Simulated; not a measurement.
## ThCuSi in the BaPtSb-type structure

Method: PBEsol, scalar-relativistic; no spin polarisation; PAW, 420 eV, Γ-centred 10×10×8 mesh, 0.05 eV Gaussian smearing; PAW files: the program's generated set soft_2.

```
Th Cu Si
1.0
     4.07169    0.00000    0.00000
    -2.03584    3.52618    0.00000
     0.00000    0.00000    4.08783
Th Cu Si
1 1 1
Direct
  0.00000 0.00000 0.00000
  0.66667 0.33333 0.50000
  0.33333 0.66667 0.50000
```

The structure was built from a prototype; whether the compound forms in it isn't claimed.

The cell above was scaled in volume, and shape and atoms were relaxed at each volume within its symmetry. Energies are counted from the cell above.

| V (Å³/atom) | ΔE (meV/atom) | P (GPa) |
| --- | --- | --- |
| 18.78 | 12.6 | 5.3 |
| 19.17 | 3.1 | 2.5 |
| 19.56 | 0.0 | 0.0 |
| 19.95 | 2.8 | -2.3 |
| 20.35 | 11.1 | -4.4 |

Q: What do the points give for the equilibrium volume, the bulk modulus and its pressure derivative (third-order Birch–Murnaghan)?

A: V0 = 19.57 Å³/atom, B0 = 121 GPa, B0′ isn't fixed: the energies give 3.4, and a fit of the pressures differs by over 0.35.

B0·V0 = 120.8 GPa × 19.57 Å³ = 14.75 eV/atom sets the scale: near the minimum ΔE ≈ ½ B0 V0 x², with x = V/V0 − 1, and a pressure of 1.2 GPa squeezes the volume by about 1 %. At the ends of the curve: x = −4.0 % predicts 11.8 meV/atom and the run gives 12.6; x = +4.0 % predicts 11.8 meV/atom and the run gives 11.1. Compression costs more and expansion less than the parabola says, since the crystal stiffens as it shrinks; B0′ measures that.

Scalar-relativistic only: spin–orbit splittings of the heavy atoms' levels are missing. The cell is a metal with an odd number of electrons, and spin polarisation wasn't tried.

Wall-clock times with 3 atoms in the input, where recorded: PBEsol fixed-volume relaxation (4 runs), 15 to 17 s each; PBEsol single point, 27 s. They ran on 4 threads (processor not recorded). Launch command: `dft run input.yaml --threads 4 --pin off --max-ram 4096MiB --backend cpu --events-out ev --progress --plain --runs-dir out`. This isn't a like-for-like benchmark. The program was a development build.
